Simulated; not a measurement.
The relaxed structure here is a generated cell of Be: the first start was made by placing the elements on the sites of a structure type, and the end was not matched to a known phase here, so it may be hypothetical. Known forms of Be include space group No. 194.

The end point of a relaxation of Be. Space group Im-3m (No. 229), bcc (W type). The numbers are results of r2SCAN (plane waves to 500 eV, PAW, scalar-relativistic), not measurements.

```cif
data_Be2
_chemical_formula_sum 'Be2'
_space_group_name_H-M_alt 'Im-3m'
_space_group_IT_number 229
_space_group_name_Hall '-I 4 2 3'
_cell_length_a 2.50024
_cell_length_b 2.50024
_cell_length_c 2.50024
_cell_angle_alpha 90.000
_cell_angle_beta 90.000
_cell_angle_gamma 90.000
loop_
_atom_site_label
_atom_site_type_symbol
_atom_site_symmetry_multiplicity
_atom_site_Wyckoff_symbol
_atom_site_fract_x
_atom_site_fract_y
_atom_site_fract_z
_atom_site_occupancy
Be1 Be 2 a 0.00000 0.00000 0.00000 1
```
(The calculation used a cell of 1 atom; values per cell refer to that cell.)

* **Volume per atom**: 7.81 Å³
* **Band gap**: no gap (metallic)
* **Density of states at the Fermi level**: about 0.074 states/eV/atom (0.05 eV Fermi–Dirac broadening, 26×26×26 k-mesh)
* **Shortest distances**: Be–Be 2.17 Å
* **k-mesh**: 26×26×26

No spin polarisation in the result.

The run could not lose the symmetry of its start, so the end can be a saddle point.
